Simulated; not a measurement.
Consider the following.

PW:
```yaml
crystal:
  lattice:
    - [2.98590, 0.00000, 0.00000]
    - [0.00000, 2.98590, 0.00000]
    - [0.00000, 0.00000, 2.98590]
  atoms:
    - { symbol: W, position: [0.00000, 0.00000, 0.00000] }
    - { symbol: P, position: [0.50000, 0.50000, 0.50000] }
```

This is the PBEsol-relaxed structure.

### Question
All from plane-wave PAW PBEsol, unless another level is named. Give the Poisson's ratio.

### Answer
0.26.

### Question
Give the highest zone-centre frequency.

### Answer
218 cm⁻¹.

Space group Pm-3m (CsCl type). The cell is a constructed one: a structure type filled with these elements; neither database checked (COD, Materials Project) lists it. COD files the formula under space group No. 62. Its standing as an ambient phase is unchecked. Symmetry was held in the PBEsol relaxation; its stability against distortions is not shown here. No spin polarisation was allowed. As this level gives no gap, phonon frequencies hold no LO–TO term and depend on the k-mesh and smearing (Fermi–Dirac, 0.1 eV here). Scalar-relativistic: spin–orbit coupling is off unless named, which matters more the heavier the elements.

Potentials: the earlier of the program's two PAW sets. The files were generated under PBE; for other functionals the program regenerates the frozen cores, and for LDA and PBEsol the local potential too.
